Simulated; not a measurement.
AgI (wurtzite, P6_3mc) at seven volumes, plane-wave PAW PBEsol, shape and atoms relaxed at each. One row is withheld.

| V (Å³/atom) | P (GPa) | gap on the k-mesh (eV) |
|---|---|---|
| 30.533 | 4.14 | 1.24 |
| 31.539 | ? | ? |
| 32.546 | 1.12 | 1.23 |
| 33.552 | 0.00 | 1.23 |
| 34.559 | -0.93 | 1.23 |
| 35.565 | -1.70 | 1.23 |
| 36.572 | -2.33 | 1.24 |

Fit the shown pressures and predict the withheld one.

P = (3/2)B₀(x^(7/2) − x^(5/2))[1 + (3/4)(B′ − 4)(x − 1)] with x = (V₀/V)^(2/3). Least squares on the six rows gives V₀ = 33.550 Å³/atom, B₀ = 34.1 GPa, B′ = 5.39. At V = 31.539, x = 1.0421 and P = 2.49 GPa. The run itself gave 2.49 GPa.

Do the same for the gap.

A parabola in y = ln(V/V₀) gives E_g = 1.23 + (0.0)y + (1)y² eV; at y = -0.0618 that is 1.23 eV. The run gave 1.23 eV.

Symmetry was held in the PBEsol relaxation. The run is not spin-polarised. Scalar-relativistic: spin–orbit coupling is off unless named, which matters more the heavier the elements.

Potentials: the later of the program's two PAW sets.
